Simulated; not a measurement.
Formation energy of Ac3Si (antiAuCu3 structure)

Method: PBEsol, scalar-relativistic; no spin polarisation; PAW, 600 eV, 6×6×6 k-mesh, Gaussian smearing of 0.05 eV. The datasets are the program's generated set soft_2.

The structure was built from a prototype; whether the compound forms in it isn't claimed.

It takes space group Pm-3m (No. 221, cubic). The conventional cell has a = 5.057 Å, b = 5.057 Å, c = 5.057 Å, α = 90.00°, β = 90.00°, γ = 90.00°. Ac (site symmetry 4/mmm) has 8 Ac at 3.58 Å and 4 Si at 3.58 Å as nearest neighbours. Around Si (site symmetry m-3m) lie 12 Ac at 3.58 Å. (Neighbours are counted to 15 % beyond the shortest distance.)

The elements were computed in their standard states with the same datasets, cutoff and functional (metals past bismuth relaxed, though not below 94.5 % of their measured volumes, the rest of the way estimated from pressure and bulk modulus). Total energies depend on the potentials used, so only differences within one code and one set of settings carry meaning.

Energy of the relaxed cell (4 atoms, smearing extrapolated to zero): -48197.117 eV. Elements, in eV/atom: Ac -15858.377, Si -621.493.

What is the formation energy?

[-48197.117 − (3 × -15858.377 + 1 × -621.493)] / 4 = -0.12 eV/atom, or -12 kJ per mole of atoms.

The value is for 0 K, without zero-point energy. A negative value shows stability against the elements alone, not against other compounds or structures.

With 67 valence electrons in the calculation's cell and no magnetic order, the bands, two electrons each, can't all be full or empty: band theory demands a metal.

These numbers lack spin–orbit coupling. Spin polarisation wasn't tried.

Run times: 5 of the runs behind this (PBEsol single point; inputs of 4 atoms) took 3.7 to 16 s of wall time each (median 4.5 s), on 4 threads (processor not recorded). The program was a development build.
